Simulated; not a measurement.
TiPbO3:
```xyz
5
Lattice="3.8077 0.0000 0.0000 0.0000 3.8077 0.0000 0.0000 0.0000 4.6859" Properties=species:S:1:pos:R:3 pbc="T T T"
Ti     1.9039     1.9039     2.2531
Pb     0.0000     0.0000     0.1839
O      1.9039     1.9039     3.9686
O      1.9039     0.0000     1.7314
O      0.0000     1.9039     1.7314
```

This is the HSE06-relaxed structure.

Task: All from plane-wave PAW HSE06, unless another level is named. Estimate the smallest direct gap on the standard path.

Result: 3.96 eV.

Task: And the band gap?

Result: 3.21 eV (indirect).

Task: What about the valence-band maximum?

Result: at X.

Space group P4mm. Its axis ratio c/a = 1.23 departs by over 6 % from that of the usual cell of this phase: another minimum, or an error of the functional. The HSE06 relaxation kept the symmetry of its start; its stability against distortions is not shown here. The run is not spin-polarised. The hybrid was solved on a coarse mesh, the path and, where they were found, the r²SCAN edge points; its band edges are the extreme levels among these. Scalar-relativistic: spin–orbit coupling is off unless named, which matters more the heavier the elements.

Potentials: the later of the program's two PAW sets.
